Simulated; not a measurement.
# RaSe in the zincblende structure

Method: LDA, scalar-relativistic; no spin polarisation; PAW, 600 eV, 6×6×6 k-mesh, Gaussian smearing of 0.05 eV; PAW files: the program's generated set soft_2.

```xyz
2
Lattice="0.0000 3.6681 3.6681 3.6681 0.0000 3.6681 3.6681 3.6681 0.0000" Properties=species:S:1:pos:R:3 pbc="T T T"
Ra    0.0000    0.0000    0.0000
Se    1.8340    1.8340    1.8340
```

This is a trial structure: the heavier alkaline earths' oxides and chalcogenides take the rock-salt structure.

Elastic constants come from the stress of slightly strained cells with relaxed atoms, in GPa, Voigt order xx, yy, zz, yz, xz, xy in the Cartesian frame of the vectors above.

```
26.71 25.30 25.30  0.00  0.00  0.00
25.30 26.71 25.30  0.00  0.00  0.00
25.30 25.30 26.71  0.00  0.00  0.00
 0.00  0.00  0.00  4.35  0.00  0.00
 0.00  0.00  0.00  0.00  4.35  0.00
 0.00  0.00  0.00  0.00  0.00  4.35
```

Question: Work out the Voigt, Reuss and Hill moduli.

Answer: Voigt: K = (C11 + C22 + C33 + 2(C12 + C13 + C23))/9 = 26 GPa, G = (C11 + C22 + C33 − C12 − C13 − C23 + 3(C44 + C55 + C66))/15 = 2.9 GPa. Reuss, from the compliances S = C⁻¹: K = 26 GPa, G = 1.4 GPa. Hill means: K = 26 GPa, G = 2.2 GPa.

Question: And Young's modulus, Poisson's ratio, Pugh's ratio and the anisotropy?

Answer: E = 9KG/(3K + G) = 6.3 GPa, ν = (3K − 2G)/(6K + 2G) = 0.46, K/G = 11.96 (large because the crystal is close to a shear instability, so Pugh's rule says nothing here), universal anisotropy index 5G_V/G_R + K_V/K_R − 6 = 5.2. The eigenvalues of C are 1.4, 1.4, 4.3, 4.3, 4.3, 77 GPa, all positive, but the least is small beside K: G and all that follows from it hang on a small difference and are uncertain.

Voigt's and Reuss's shear moduli differ by over a factor of two, so their mean gives no reliable sound velocity or Debye temperature.

The equation of state, an independent route, gives B0 = 26 GPa, against 26 GPa here.

It ran for 60 s on 4 threads of Arm Neoverse N1, with other jobs on the host, peak memory 0.7 GiB.

For elements this heavy, spin–orbit coupling would shift levels and gaps; it isn't included here.
